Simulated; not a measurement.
input.yaml:

```yaml
crystal:
  lattice:
    - [2.0999250547, 1.2123922956, 3.505989553]
    - [-2.0999250547, 1.2123922956, 3.505989553]
    - [0.0, -2.4247845912, 3.505989553]
  atoms:
    - { symbol: Th, position: [0.5, 0.5, 0.5] }
    - { symbol: As, position: [0.0, 0.0, 0.0] }
basis:
  ecutwfc: 420
  ecutrho_ratio: 4
kpoints:
  mp_grid: { grid: [10, 10, 10] }
hamiltonian:
  xc: pbesol
scf:
  occupations: { method: gaussian, width: 0.05 }
output:
  forces: true
  stress: true
  eigenvalues: true
```

Launched as:
```sh
dft run input.yaml --threads 4 --pin off --max-ram 4096MiB --backend cpu --events-out ev --progress --plain --runs-dir out
```

This is a trial structure: such lanthanide and actinide compounds mostly take the rock-salt structure.

Q: What will the run give?

A: Pressure -2.1 GPa, gap on the mesh zero (metallic) (PBEsol, scalar-relativistic).

Output, machine lines left out:

```
Pseudopotentials: kind: paw
Pseudopotential: Th, paw, valence charge 12, recommended cutoff 420 eV (normal), Th.paw
Pseudopotential: As, paw, valence charge 15, recommended cutoff 420 eV (normal), As.paw
Crystal: 2 atoms, lattice volume = 53.556 Å³
Basis set: ecut = 420 eV, 1025 PW (Γ), exchange–correlation on 60×60×60 points (8 copies of the dense FFT grid, shifted against one another)
Bands: 18, of which v1, the nominal top of the filled ones, is band 14 counted from 1 (13 counted from 0)
Symmetry: 12 space group operations
Space group: R-3m (ITA 166), of the structure as read, at distance tolerance 3.8e-5 Å
k-points: 116 of 1000
Initial density: superposition of atomic densities (neutral atoms: chi_scale 0, normalization atom), corrected by the library's trained network
Initial wavefunctions: pseudopotential atomic-orbital guess
Functional: x = pbesol(κ = 0.804, μ = 0.12346), c = pbesol(β = 0.046)
```

SCF trace (energy estimate counted from the last row):
```tsv
iteration	ΔE (eV)	density residual (eV)
1	-3.9e-04	1.74e-3
2	9.0e-06	3.93e-4
3	-5.0e-06	5.70e-5
4	0.000	2.36e-6
5	0.000	3.15e-7
6	0.000	4.75e-8
```

```
SCF 1 converged in 6 iterations: F = -17871.915293 eV  dr2 = 4.75e-8
SCF converged after 6 iterations
Free energy (F): -17871.915293 eV
E sigma→0 (E₀):  -17871.914323 eV
Entropy (-TS):   -0.001939 eV (-0.970 meV/atom)
Fermi energy:    13.718152 eV
--- Per-component energies (eV) ---
  E_band       = -208.539811
  E_kinetic    = 329.484440
  E_local      = -2152.575481  (includes V_loc(G=0)·N_el)
  E_nonlocal   = -508.385039
  E_hartree    = 1099.106734
  E_xc         = -465.671989
  E_vxc        = -258.379239  (∫ρ·V_xc dr)
  E_paw        = -13667.115142  (= ΣΔE_a)
  E_vpaw       = 183.102834  (= ΣTr[D̂ρ^β])
  E_aug_tail   = 0.000007  (compensation charges beyond the density's cutoff)
  E_ewald      = -2507.860641
  E_core_change = 1.103757  (= ΣΔE_core)
  E_smearing   = -0.001939  (= −TS)
--- Forces (eV/Å), atoms counted from 1 ---
  atom   1  Th     0.00000000     0.00000000     0.00000000
  atom   2  As     0.00000000     0.00000000     0.00000000
--- Stress (GPa, compression-positive) ---
       -1.754657       0.000000       0.000000
        0.000000      -1.754657       0.000000
        0.000000       0.000000      -2.739460
  P = ⅓ Tr σ = -2.0829 GPa (-20.829 kbar)
```

It took about 6 core-seconds on a shared host.

Scalar-relativistic only: spin–orbit splittings of the heavy atoms' levels are missing. The cell is a metal with an odd number of electrons, and spin polarisation wasn't tried.
